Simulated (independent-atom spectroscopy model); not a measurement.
Model calculation of the angle-resolved photoelectron peak ratio of a uniform film on a substrate, with effective attenuation lengths from TPP-2M inelastic mean free paths (nominal band gaps) corrected for elastic scattering by the single-scattering albedo, Dirac-Hartree-Slater cross sections, magic-angle geometry in the dipole approximation. Angles are from the surface normal. Film CaF₂ (2.99 g/cm³) on Si (2.33 g/cm³), photon energy 1486.7 eV, peaks F 1s (film) and Si 2s (substrate).

Attenuation lengths: 2.13 nm for the film peak in the film, 3.32 nm for the substrate peak in the film and 2.75 nm in the substrate.

Question: The model is R = R∞·[1 − exp(−d/(L_f cos θ))]/exp(−d/(L_s cos θ)), with L_f and L_s the lengths of the film and substrate peaks in the film, and R∞ = 3.317 the ratio of the two bulk signals. How thick is the film?

| emission angle (°) | film/substrate ratio |
| --- | --- |
| 0 | 13.1 |
| 10 | 13.4 |
| 20 | 14.6 |
| 30 | 17.0 |
| 40 | 21.6 |
| 45 | 25.7 |
| 50 | 32.0 |
| 55 | 42.7 |

Answer: d = 4.9 nm. At normal emission 1 − exp(−d/L_f) = 0.900 and exp(−d/L_s) = 0.229, which gives R ≈ 13.1.
